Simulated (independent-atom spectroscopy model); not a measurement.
Simulated: specular X-ray reflectivity by Parratt recursion with Névot-Croce roughness and Henke factors; no beam divergence or background; θ is the grazing angle of incidence, not 2θ. Photon energy 8047.8 eV (λ = 1.5406 Å).

Question: A film of Au lies on GaN (density 6.15 g/cm³, roughness 0.11 nm). What thickness, density and surface roughness give this curve?

(θ (°), log₁₀ R): (0.100, -0.02), (0.150, -0.03), (0.200, -0.04), (0.250, -0.05), (0.300, -0.06), (0.350, -0.07), (0.400, -0.09), (0.450, -0.13), (0.500, -0.19), (0.550, -0.38), (0.600, -0.78), (0.650, -1.00), (0.700, -1.43), (0.750, -1.25), (0.800, -1.73), (0.850, -1.91), (0.900, -1.65), (0.950, -2.01), (1.000, -2.51), (1.050, -2.03), (1.100, -2.11), (1.150, -2.81), (1.200, -2.60), (1.250, -2.30), (1.300, -2.59), (1.350, -3.38), (1.400, -2.74), (1.450, -2.59), (1.500, -3.02), (1.550, -3.65), (1.600, -2.93), (1.650, -2.86), (1.700, -3.40), (1.750, -3.82), (1.800, -3.12), (1.850, -3.11), (1.900, -3.73), (1.950, -3.99), (2.000, -3.32), (2.050, -3.34), (2.100, -4.02), (2.150, -4.17), (2.200, -3.51), (2.250, -3.54), (2.300, -4.27), (2.350, -4.37), (2.400, -3.69), (2.450, -3.73), (2.500, -4.47), (2.550, -4.59), (2.600, -3.88), (2.650, -3.90), (2.700, -4.64), (2.750, -4.81), (2.800, -4.05), (2.850, -4.06), (2.900, -4.78), (2.950, -5.06), (3.000, -4.23), (3.050, -4.22)

Answer: The curve was made with thickness 21.5 nm, density 18.83 g/cm³ and roughness 0.27 nm. In a fit the fringe spacing fixes the thickness, the fringe contrast, and the critical angle where the film's is the higher one, the density, and the decay at high angle the roughness. Three successive clear minima on this grid, from 2.55° to 2.95°, give λ/(2Δsin θ) ≈ 22 nm without a refraction correction.
